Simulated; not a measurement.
Cu$_{2}$SiSe$_{3}$:
Space group Cc (No. 9); a = 6.6761 Å, b = 11.7281 Å, c = 6.6814 Å, α = γ = 90.00°, β = 108.49°

```csv
atom,site,symmetry,x,y,z
Si,4a,1,0.0294,0.0849,0.0240
Cu,4a,1,0.0120,0.2452,0.5026
Cu,4a,1,0.0033,0.4133,0.0012
Se,4a,1,0.3860,0.0848,0.1228
Se,4a,1,0.3907,0.7418,0.1264
Se,4a,1,0.3907,0.4214,0.1444
```
(The calculation used a cell of 12 atoms; values per cell refer to that cell.)

Relaxed at zero pressure with DFT-r²SCAN with PAW potentials.

Problem. The volume is lowered by 6 % and shape and atoms relax at that volume. What pressure results, and how do the axes share the change?

Solution. 5.2 GPa; a -2.1 %, b -1.9 %, c -2.2 %; the energy rises by 19 meV/atom.

Problem. The gap sampled on the k-mesh is 0.68 eV before. And after?

Solution. 0.98 eV.

Problem. Give the new structure.

Solution. 
Space group Cc (No. 9); a = 6.537 Å, b = 11.506 Å, c = 6.538 Å, α = γ = 90.00°, β = 108.47°

```csv
atom,site,symmetry,x,y,z
Si,4a,1,0.0297,0.0852,0.0246
Cu,4a,1,0.0105,0.2429,0.5033
Cu,4a,1,0.0048,0.4132,0.0004
Se,4a,1,0.3890,0.0852,0.1218
Se,4a,1,0.3892,0.7432,0.1266
Se,4a,1,0.3888,0.4218,0.1447
```

The phase is kept; no other phase was compared at this pressure.

The first step of the workflow began from a Materials Project structure, measured or hypothetical; the Crystallography Open Database copy checked does not list it. With Si and Cu taken as one species the cell has the higher symmetry F-43m, so it may be an ordered model of a mixed-site phase. Its standing as an ambient phase is unchecked. The cell was relaxed with r²SCAN under the symmetry of its start; whether a distortion lowers the energy is not shown. The run is not spin-polarised. Scalar-relativistic: spin–orbit coupling is off unless named, which matters more the heavier the elements.

Potentials: the later of the program's two PAW sets.
